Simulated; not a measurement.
## Calculated with an electronic-structure code: BaIrF6, settings compared

The input file (plane waves):

```yaml
crystal:
  lattice:
    - [3.71535565, 2.14506597, 2.43875814]
    - [-3.71535565, 2.14506597, 2.43875814]
    - [0.0, -4.2901219, 2.43875814]
  atoms:
    - { symbol: Ir, position: [0.0, 0.0, 0.0] }
    - { symbol: F, position: [0.2369, 0.3236, 0.9315] }
    - { symbol: F, position: [0.9315, 0.2369, 0.3236] }
    - { symbol: F, position: [0.3236, 0.9315, 0.2369] }
    - { symbol: F, position: [0.7631, 0.6764, 0.0685] }
    - { symbol: F, position: [0.0685, 0.7631, 0.6764] }
    - { symbol: F, position: [0.6764, 0.0685, 0.7631] }
    - { symbol: Ba, position: [0.5, 0.5001, 0.5] }
  symmetry: { tolerance: 0.0003 }
kpoints:
  mp_grid: { grid: [4, 4, 4], shift: [0, 0, 0] }
magnetization:
  spin_polarized: false
scf:
  occupations: { method: fermi_dirac }
hamiltonian:
  pseudopotentials: { kind: paw }
  xc: r2scan
basis:
  ecutwfc: 500
output:
  forces: true
  stress: true
  eigenvalues: true
```

Run with:

```bash
dft run input.yaml --threads 1 --pin off --max-ram 2560MiB --backend cpu --events-out ev --progress --plain --runs-dir out
```

Origin of the cell: a database entry, scaled a little.

The smearing width isn't typed, so it takes its default of 0.1 eV.

Output of this run (shortened):

```
Warning: the atoms were moved onto the symmetric positions of the space group found under crystal.symmetry.tolerance 3.0e-4 (fractional; no operation is sought that the atoms, as they stand i […]
Pseudopotentials: kind: paw
Pseudopotential: Ir, paw, valence charge 17, recommended cutoff 500 eV (meta_gga), Ir.paw
Pseudopotential: F, paw, valence charge 7, recommended cutoff 500 eV (meta_gga), F.paw
Pseudopotential: Ba, paw, valence charge 10, recommended cutoff 500 eV (meta_gga), Ba.paw
Functional definition: r2SCAN
  exchange = r2scan_x(k0 = k0, k1 = k1, a1 = a1)
  correlation = r2scan_c
Crystal: 8 atoms, lattice volume = 116.617 Å³
Basis set: ecut = 500 eV, 2931 PW (Γ), exchange–correlation on 144×144×144 points (64 copies of the dense FFT grid, shifted against one another)
Bands: 43, of which v1, the nominal top of the filled ones, is band 35 counted from 1 (34 counted from 0)
[… 12 lines left out …]
Initial density: superposition of atomic densities (neutral atoms: chi_scale 0, normalization atom), corrected by the library's trained network
Functional: x = r2scan, c = r2scan; τ floored in thin density (d = 2e-4 eV/Å³)
SCF iter   1: F=—  HF=-22775.834096 eV  Δρ=1.04e-2  dr2=1.18e-1  dr2_τ=4.07e-1  defer=16
SCF iter   2: F=—  HF=-22775.993584 eV  Δρ=4.89e-3  dr2=4.53e-2  dr2_τ=1.66e-3  defer=29
SCF iter   3: F=—  HF=-22775.991130 eV  Δρ=4.67e-3  dr2=3.40e-2  dr2_τ=5.62e-4  defer=15
SCF iter   4: F=—  HF=-22775.988313 eV  Δρ=3.98e-3  dr2=2.08e-2  dr2_τ=6.02e-4  defer=15
SCF iter   5: F=—  HF=-22775.985250 eV  Δρ=2.57e-3  dr2=7.01e-3  dr2_τ=4.68e-4  defer=15
SCF iter   6: F=—  HF=-22775.983704 eV  Δρ=3.70e-4  dr2=1.56e-4  dr2_τ=1.43e-5  defer=15
SCF iter   7: F=—  HF=-22775.983725 eV  Δρ=7.70e-5  dr2=3.84e-6  dr2_τ=7.15e-7  defer=15
SCF iter   8: F=—  HF=-22775.983717 eV  Δρ=1.16e-5  dr2=1.29e-7  dr2_τ=1.80e-8  defer=15
SCF iter   9: F=-22775.983717 eV  HF=-22775.983717 eV  Δρ=1.73e-6  dr2=1.92e-9  dr2_τ=6.63e-10
SCF 1 converged in 9 iterations: F = -22775.983717 eV  dr2 = 1.92e-9
SCF converged after 9 iterations
Free energy (F): -22775.983717 eV
Harris-Foulkes:  -22775.983717 eV  (|F-HF|=4.11e-10)
Internal energy: -22775.724937 eV  (E = F + TS)
E sigma→0 (E₀):  -22775.854327 eV
Entropy (-TS):   -0.258780 eV (-32.347 meV/atom)
Fermi energy:    6.140533 eV
--- Per-component energies (eV) ---
  E_band       = -657.306177
  E_kinetic    = 2033.360862
  E_local      = -6442.181072  (includes V_loc(G=0)·N_el)
  E_nonlocal   = 567.258905
  E_hartree    = 2483.026913
  E_xc         = -884.377689
  E_vxc        = -1171.364851  (∫ρ·V_xc dr)
  E_paw        = -15717.613281  (= ΣΔE_a)
  E_vpaw       = -688.466780  (= ΣTr[D̂ρ^β])
  E_aug_tail   = 0.006218  (compensation charges beyond the density's cutoff)
  E_vtau       = 78.025898  (kinetic-family band-sum trace: ∫τ·v_τ [+ j·A + Jᵃ·Aᵃ] dr)
  E_ewald      = -4814.770965
  E_core_change = -0.434827  (= ΣΔE_core)
  E_smearing   = -0.258780  (= −TS)
  Σ components = -22775.983717   (vs F -22775.983717, Δ=0.00e0)
--- Forces (eV/Å), atoms counted from 1 ---
  atom   1  Ir     0.000000     0.000000    -0.000000
[… 2 lines left out …]
  atom   4  F      0.012670    -0.004241     0.037988
  atom   5  F      0.002662    -0.013093    -0.037988
  atom   6  F      0.010008     0.008852    -0.037988
  atom   7  F     -0.012670     0.004241    -0.037988
  atom   8  Ba     0.000000     0.000000     0.000000
  max |Σ_I F_I| component: 6.94e-18 eV/Å
--- Stress (GPa, compression-positive) ---
       -0.717027      -0.000003       0.000000
        0.000003      -0.717027      -0.000000
       -0.000000      -0.000000      -0.982670
  P = ⅓ Tr σ = -0.8056 GPa (-8.056 kbar)
```

The same input was run again with these changes:

1. `scf.eigensolver.kind` default → davidson; `basis.precision` default → f64; `hamiltonian.xc` r2scan → pbesol; `hamiltonian.pseudopotentials` { kind: paw } → { kind: paw, source: jth }
2. `scf.convergence.dr2_threshold` default → 1.0e-06
3. `scf.n_extra_bands` default → 8
4. `basis.ecutwfc` 500 → "30 meV"; `scf.max_iter` default → 100

| run | end | SCF iterations | P (GPa) | max force component (eV/Å) | moment (μB) | ΔE(σ→0) (meV/atom) |
| --- | --- | --- | --- | --- | --- | --- |
| base | converged | 9 | -0.81 | 0.038 | – | 0 |
| 1 | input refused | 0 | – | – | – | – |
| 2 | converged | 8 | -0.81 | 0.038 | – | 0.00 |
| 3 | converged | 9 | -0.81 | 0.038 | – | 0.00 |
| 4 | input refused | 0 | – | – | – | – |

Energies are compared only where functional, datasets, charge and starting cell are the same.

Caveats of the base run: no moments, though an odd count or open d shells may carry them; no spin-orbit coupling, though heavy elements are present; the k mesh is coarse if the cell is a metal.

Run 2: the SCF threshold is loose for forces.

Time of the base run: 13 s on 1 thread of Intel(R) Xeon(R) Platinum 8259CL CPU @ 2.50GHz (Skylake/Cascade Lake), with other jobs on the host, peak memory 0.68 GiB, from the program's own first density.
